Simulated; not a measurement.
An input:

```yaml
crystal:
  lattice:
    - [14.0, 0.0, 0.0]
    - [0.0, 14.4, 0.0]
    - [0.0, 0.0, 14.8]
  atoms:
    - { symbol: Cm, position: [0.5, 0.5, 0.5], spin: 10.0 }
  symmetry: { detect: false, time_reversal: true }
hamiltonian:
  xc: blyp
  pseudopotentials:
    kind: paw
    paw:
      Cm: "pseudopotentials/Cm.paw"
basis:
  ecutwfc: 420
  fft_grid_basis: typed
kpoints:
  mp_grid: { grid: [1, 1, 1], shift: [0, 0, 0] }
magnetization:
  spin_polarized: true
scf:
  occupations: { method: fermi_dirac, width: 0.01 }
```

Output

```
Warning: where an SCF of this run starts from atoms to list the orders of its open shells, Cm (site 0, from 0) starts with 6.90 μB on its 5f shell and 0.90 μB on its 6d shell, in the place of the 10.00 μB that the deck gives it: its open shells can hold no more by Hund's first rule. To start from spheres of the given moment, type scf.initial_density.shell_occupations: []
Engine: dft, x86_64-unknown-linux-gnu
Pseudopotentials: kind: paw
Pseudopotential: Cm, paw, valence charge 18, recommended cutoff 420 eV (normal) 
Functional definition: BLYP
  parameter beta = 0.0042
  parameter a = 0.04918
  parameter b = 0.132
  parameter c = 0.2533
  parameter d = 0.349
  exchange = b88_x(beta = beta)
  correlation = lyp_c(a = a, b = b, c = c, d = d)
Crystal: 1 atoms, lattice volume = 2983.680 Å³
Basis set: ecut = 420 eV, 58327 PW (Γ), exchange–correlation on 192×200×200 points (8 copies of the dense FFT grid, shifted against one another)
Bands: 18, of which v1, the nominal top of the filled ones, is band 9 counted from 1 (8 counted from 0)
Symmetry: 1 space group operations
k-points: 1
Non-local potential: Cm, projectors of the file, l = 0: 3, l = 1: 2, l = 2: 2, l = 3: 3
PAW form: soft (Blöchl's): semilocal exchange-correlation on the pseudo side does not see the compensation charge
PAW frozen core: Cm, regenerated for the run's functional, and the local potential with it (the file was generated under x = pbe(κ = 0.804, μ = 0.2195149727645171), c = pbe(β = 0.06672455060314922))
PAW one-centre angular grid: Cm, 590 points (default); XC on 64 Gauss nodes
Initial density: superposition of atomic densities (neutral atoms: chi_scale 0, normalization atom)
Starting moments: Σ|m| = 10 μB on 1 of 1 site
Initial wavefunctions: pseudopotential atomic-orbital guess
Functional: x = b88, c = lyp
iter 1 solved again at ethr=1.29e-3 eV; its pass at ethr=3.10e-3 eV (dr2=2.33e-1 eV) is discarded
SCF iter   1: F=—  HF=-16225.925981 eV  |F-HF|=—  |Δ(HF+E_count)|=         —  Δρ=1.48e-3 (↑1.48e-3 ↓1.47e-3)  dr2=2.34e-1  dr2_m=6.43e-3  M=7.452 μB ∫|m|=7.452 μB  β_m=0.30  ethr=1.29e-3  ⟨swp⟩=1.0  Hψ=225  notcnv=0
Mixer restart at iter 1: flushing history
spin=Collinear: Resta preconditioning applied to the charge; magnetization (m = ρ↑ − ρ↓) channel mixes plain (no charge-response kernel on spin).
SCF iter   2: F=—  HF=-16226.031943 eV  |F-HF|=—  |Δ(HF+E_count)|=   1.06e-1  Δρ=1.12e-3 (↑4.18e-4 ↓1.12e-3)  dr2=4.53e-2  dr2_m=8.26e-3  M=7.409 μB ∫|m|=7.409 μB  β_m=0.42  ethr=1.29e-3  ⟨swp⟩=3.5  Hψ=81  notcnv=0
SCF iter   3: F=—  HF=-16226.168574 eV  |F-HF|=—  |Δ(HF+E_count)|=   1.37e-1  Δρ=1.14e-3 (↑4.76e-4 ↓1.14e-3)  dr2=1.73e-2  dr2_m=1.60e-2  M=7.273 μB ∫|m|=7.274 μB  β_m=0.71  ethr=2.52e-4  ⟨swp⟩=3.5  Hψ=87  notcnv=0
SCF iter   4: F=—  HF=-16226.242159 eV  |F-HF|=—  |Δ(HF+E_count)|=   7.36e-2  Δρ=1.23e-3 (↑5.94e-4 ↓1.23e-3)  dr2=2.97e-2  dr2_m=1.77e-2  M=7.162 μB ∫|m|=7.163 μB  β_m=0.85  ethr=9.63e-5  ⟨swp⟩=2.5  Hψ=61  notcnv=0
SCF iter   5: F=—  HF=-16226.305051 eV  |F-HF|=—  |Δ(HF+E_count)|=         —  Δρ=1.49e-3 (↑1.02e-3 ↓1.49e-3)  dr2=6.84e-2  dr2_m=2.76e-2  M=7.108 μB ∫|m|=7.124 μB  β_m=0.85  ethr=9.63e-5  ⟨swp⟩=5.0  Hψ=67  notcnv=0
Mixer restart at iter 5: flushing history
SCF iter   6: F=—  HF=-16226.459215 eV  |F-HF|=—  |Δ(HF+E_count)|=   1.54e-1  Δρ=1.36e-3 (↑1.31e-3 ↓1.36e-3)  dr2=7.33e-2  dr2_m=2.98e-2  M=6.969 μB ∫|m|=6.985 μB  β_m=0.93  ethr=9.63e-5  ⟨swp⟩=4.0  Hψ=101  notcnv=0
SCF iter   7: F=—  HF=-16226.518300 eV  |F-HF|=—  |Δ(HF+E_count)|=   5.91e-2  Δρ=1.23e-3 (↑1.06e-3 ↓1.23e-3)  dr2=9.76e-2  dr2_m=1.64e-2  M=6.825 μB ∫|m|=6.853 μB  β_m=0.28  ethr=9.63e-5  ⟨swp⟩=5.0  Hψ=118  notcnv=0
SCF iter   8: F=—  HF=-16226.584514 eV  |F-HF|=—  |Δ(HF+E_count)|=   6.62e-2  Δρ=7.90e-4 (↑6.12e-4 ↓7.90e-4)  dr2=1.32e-2  dr2_m=1.08e-2  M=6.694 μB ∫|m|=6.724 μB  β_m=0.74  ethr=9.63e-5  ⟨swp⟩=4.5  Hψ=106  notcnv=0
SCF iter   9: F=—  HF=-16226.673032 eV  |F-HF|=—  |Δ(HF+E_count)|=   8.85e-2  Δρ=6.44e-4 (↑3.15e-4 ↓6.44e-4)  dr2=1.35e-2  dr2_m=4.20e-3  M=6.400 μB ∫|m|=6.442 μB  β_m=0.87  ethr=7.36e-5  ⟨swp⟩=4.0  Hψ=99  notcnv=0  defer=2
SCF iter  10: F=—  HF=-16226.708350 eV  |F-HF|=—  |Δ(HF+E_count)|=   3.53e-2  Δρ=4.96e-4 (↑4.96e-4 ↓2.41e-4)  dr2=2.87e-3  dr2_m=3.44e-3  M=6.295 μB ∫|m|=6.338 μB  β_m=0.94  ethr=7.36e-5  ⟨swp⟩=4.0  Hψ=98  notcnv=0  defer=2
SCF iter  11: F=—  HF=-16226.725352 eV  |F-HF|=—  |Δ(HF+E_count)|=   1.70e-2  Δρ=2.37e-4 (↑2.37e-4 ↓1.98e-4)  dr2=3.74e-3  dr2_m=7.28e-4  M=6.143 μB ∫|m|=6.186 μB  β_m=0.81  ethr=1.60e-5  ⟨swp⟩=4.5  Hψ=97  notcnv=0  defer=4
SCF iter  12: F=—  HF=-16226.731977 eV  |F-HF|=—  |Δ(HF+E_count)|=   6.63e-3  Δρ=1.71e-4 (↑1.71e-4 ↓5.44e-5)  dr2=1.93e-3  dr2_m=1.93e-4  M=6.021 μB ∫|m|=6.074 μB  β_m=0.68  ethr=1.60e-5  ⟨swp⟩=6.5  Hψ=116  notcnv=0  defer=4
SCF iter  13: F=—  HF=-16226.731604 eV  |F-HF|=—  |Δ(HF+E_count)|=   3.74e-4  Δρ=1.20e-4 (↑1.20e-4 ↓7.85e-5)  dr2=7.98e-4  dr2_m=1.32e-4  M=6.003 μB ∫|m|=6.058 μB  β_m=0.66  ethr=1.07e-5  ⟨swp⟩=4.5  Hψ=85  notcnv=0  defer=4
SCF iter  14: F=—  HF=-16226.731942 eV  |F-HF|=—  |Δ(HF+E_count)|=   3.38e-4  Δρ=6.38e-5 (↑4.91e-5 ↓6.38e-5)  dr2=2.10e-4  dr2_m=3.86e-5  M=6.035 μB ∫|m|=6.086 μB  β_m=0.68  ethr=4.43e-6  ⟨swp⟩=5.5  Hψ=87  notcnv=0  defer=4
SCF iter  15: F=—  HF=-16226.732465 eV  |F-HF|=—  |Δ(HF+E_count)|=   5.23e-4  Δρ=1.25e-5 (↑1.25e-5 ↓6.53e-6)  dr2=7.20e-6  dr2_m=1.33e-6  M=6.014 μB ∫|m|=6.068 μB  β_m=0.70  ethr=1.17e-6  ⟨swp⟩=3.0  Hψ=74  notcnv=0  defer=4
SCF iter  16: F=—  HF=-16226.732412 eV  |F-HF|=—  |Δ(HF+E_count)|=   5.30e-5  Δρ=1.47e-5 (↑8.81e-6 ↓1.47e-5)  dr2=8.79e-6  dr2_m=1.81e-6  M=6.016 μB ∫|m|=6.069 μB  β_m=0.70  ethr=4.00e-8  ⟨swp⟩=3.0  Hψ=91  notcnv=0  defer=1
SCF iter  17: F=—  HF=-16226.732435 eV  |F-HF|=—  |Δ(HF+E_count)|=   2.36e-5  Δρ=4.14e-6 (↑3.61e-6 ↓4.14e-6)  dr2=1.26e-6  dr2_m=1.89e-7  M=6.011 μB ∫|m|=6.065 μB  β_m=0.70  ethr=4.00e-8  ⟨swp⟩=3.5  Hψ=82  notcnv=0  defer=1
SCF iter  18: F=—  HF=-16226.732437 eV  |F-HF|=—  |Δ(HF+E_count)|=   1.58e-6  Δρ=2.13e-6 (↑1.53e-6 ↓2.13e-6)  dr2=3.15e-7  dr2_m=3.66e-8  M=6.012 μB ∫|m|=6.065 μB  β_m=0.64  ethr=6.99e-9  ⟨swp⟩=2.0  Hψ=52  notcnv=0  defer=1
SCF iter  19: F=—  HF=-16226.732437 eV  |F-HF|=—  |Δ(HF+E_count)|=   3.74e-7  Δρ=7.67e-7 (↑7.67e-7 ↓3.95e-7)  dr2=2.29e-8  dr2_m=6.58e-9  M=6.012 μB ∫|m|=6.066 μB  β_m=0.63  ethr=1.75e-9  ⟨swp⟩=2.0  Hψ=56  notcnv=0  defer=1
SCF iter  20: F=-16226.732437 eV  HF=-16226.732437 eV  |F-HF|=1.00e-8  |Δ(HF+E_count)|=   3.94e-8  Δρ=1.05e-6 (↑3.07e-7 ↓1.05e-6)  dr2=2.25e-8  dr2_m=8.58e-9  M=6.012 μB ∫|m|=6.066 μB  ethr=1.27e-10  ⟨swp⟩=8.5  Hψ=168  notcnv=0
SCF 1 converged in 20 iterations: F = -16226.732437 eV  dr2 = 2.25e-8
iteration 20: the least curvature of the free energy that was read at this close is 0.001 (0.038 in the run's own bands): near zero (its residual is 0.006), and the free energy falls along no way that was tried (none was if the reading's last walks met no value under 0.05)
SCF converged after 20 iterations
Magnetization: 6.0120 μB (12.0060 up, 5.9940 down)
Absolute magnetization: 6.0656 μB (∫|ρ↑−ρ↓|)
Spin contamination: 0.0088 ħ² per cell (⟨S²⟩ above its minimum at these occupations)
Per-site moments (μB) at R_I (Å): [(6.012163692831182, 5.775)]
Free energy (F): -16226.732437 eV
Harris-Foulkes:  -16226.732437 eV  (|F-HF|=1.00e-8)
Internal energy: -16226.731663 eV  (E = F + TS)
E sigma→0 (E₀):  -16226.732050 eV
Entropy (-TS):   -0.000774 eV (-0.774 meV/atom)
Fermi energy:    -1.068313 eV
--- Per-component energies (eV) ---
  E_band       = -273.372821
  E_kinetic    = 345.512023
  E_local      = -4854.719532  (includes V_loc(G=0)·N_el)
  E_nonlocal   = 821.858293
  E_hartree    = 2050.383047
  E_xc         = -160.941055
  E_vxc        = -172.635775  (∫ρ·V_xc dr)
  E_paw        = -13969.435139  (= ΣΔE_a)
  E_vpaw       = -514.146764  (= ΣTr[D̂ρ^β])
  E_aug_tail   = 0.000001  (compensation charges beyond the density's cutoff)
  E_ewald      = -459.388518
  E_core_change = -0.000783  (= ΣΔE_core)
  E_smearing   = -0.000774  (= −TS)
  E_closure    = 0.000000  (closes the sum)
  Σ components = -16226.732437   (vs F -16226.732437, Δ=0.00e0)
--- Band table (eV) ---
  k-point 0 ↑: bands = ["-53.1003", "-23.6863", "-23.6863", "-23.6862", "-3.9247", "-3.9246", "-3.9246", "-3.8196", "-3.8195", "-3.8194", "-3.7076", "-3.1853", "-1.0106", "-1.0098", "-0.8935", "-0.8932", "-0.8930", "-0.6271"]
  k-point 0 ↓: bands = ["-50.0501", "-21.5015", "-21.5014", "-21.5013", "-3.4154", "-1.1194", "-0.7739", "-0.7738", "-0.7738", "-0.5503", "-0.5456", "-0.5398", "-0.4648", "-0.4643", "-0.4639", "-0.4586", "-0.4585", "-0.4585"]
```

Launched by

```sh
dft run input.yaml --threads 4 --pin off --max-ram 8192MiB --backend cpu --events-out ev --progress --plain --runs-dir out
```

On 4 threads of Intel(R) Xeon(R) 6975P-C (Granite Rapids) (shared host) this took about 13 s of wall time and 48 s of CPU time, with 1.8 GiB at the peak.

Open f shells have many self-consistent states, so the state found may not be the lowest.
